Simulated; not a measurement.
Property card for LaTaO4

LaTaO4:
```xyz
12
Lattice="1.9763 -7.3562 0.0000 1.9763 7.3562 0.0000 0.0000 0.0000 5.6486" Properties=species:S:1:pos:R:3 pbc="T T T"
La     1.9763    -4.8362     0.9561
La     1.9763     4.8362     3.7804
Ta     1.9763    -1.2530     1.2226
Ta     1.9763     1.2530     4.0469
O      1.9763    -6.0824     4.2324
O      1.9763     6.0824     1.4081
O      1.9763     0.4511     0.3339
O      1.9763    -0.4511     3.1582
O      1.9763    -2.9273     2.3892
O      1.9763     2.9273     5.2135
O      1.9763    -2.4020     5.3637
O      1.9763     2.4020     2.5394
```

Space group Cmc2_1 (No. 36); conventional cell a = 3.953 Å, b = 14.712 Å, c = 5.649 Å, α = 90.00°, β = 90.00°, γ = 90.00°.

Method: plane-wave PAW r²SCAN. The cell and atoms are relaxed at this level. Other levels are named where they apply.

Cell and energy:

```json
{
 "volume_per_atom": "13.69 Å³",
 "density": "7.76 g/cm³",
 "Formation energy from the elements (no fitted shifts)": "-3.49 eV/atom"
}
```

Electronic structure:

```json
{
 "band_gap": "3.89 eV (indirect)",
 "valence_band_maximum": "on the Σ0–Γ line, 17 % of the way from Σ0 (k = 0.219, 0.224, 0.000 in fractions of the reciprocal vectors)",
 "conduction_band_minimum": "at Γ",
 "smallest_direct_gap_on_the_standard_path": "3.97 eV",
 "electron_effective_mass": "1.3, 1.5, 1.8 mₑ (principal values)",
 "hole_effective_mass": "1.6, 3.1, 4.0 mₑ (principal values)"
}
```

Mechanics:

```json
{
  "Bulk modulus (Birch–Murnaghan fit)": "1210 kbar",
  "Pressure derivative B′": "5.3"
}
```

Charges:

```json
{
  "bader_charges": "La +2.23, Ta +3.02, O -1.33 to -1.29 e"
}
```

The workflow started from a Materials Project entry (that database holds measured and hypothetical structures alike); the Crystallography Open Database files this formula in space group No. 36, but the cells were not matched. Whether it is the stable phase at ambient conditions was not checked. The cell was relaxed with r²SCAN under the symmetry of its start; its stability against distortions is not shown here. The run is not spin-polarised. The references are the lowest solids computed at this level, not always the standard phases (solids in place of the gases). Spin–orbit coupling is left out wherever it is not named.

Potentials: the later of the program's two PAW sets.
